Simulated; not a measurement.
KF (rock salt, Fm-3m) at seven volumes, LDA in a plane-wave PAW code, scaled uniformly. One row is withheld.

```csv
V (Å³/atom),P (GPa),gap on the k-mesh (eV)
15.651,5.21,6.93
16.167,3.14,6.74
16.683,1.42,6.55
17.199,-0.01,6.37
17.715,-1.21,6.20
18.231,-2.21,6.04
18.747,?,?
```

Question: Fit the shown pressures and predict the withheld one.

Answer: P = (3/2)B₀(x^(7/2) − x^(5/2))[1 + (3/4)(B′ − 4)(x − 1)] with x = (V₀/V)^(2/3). Least squares on the six rows gives V₀ = 17.194 Å³/atom, B₀ = 43.7 GPa, B′ = 5.04. At V = 18.747, x = 0.9440 and P = -3.04 GPa. The run itself gave -3.04 GPa.

Question: Do the same for the gap.

Answer: A parabola in y = ln(V/V₀) gives E_g = 6.37 + (-5.8)y + (1)y² eV; at y = 0.0865 that is 5.88 eV. The run gave 5.90 eV.

Symmetry was held in the LDA relaxation; phonons on a q-mesh show no instability.

Potentials: the later of the program's two PAW sets.
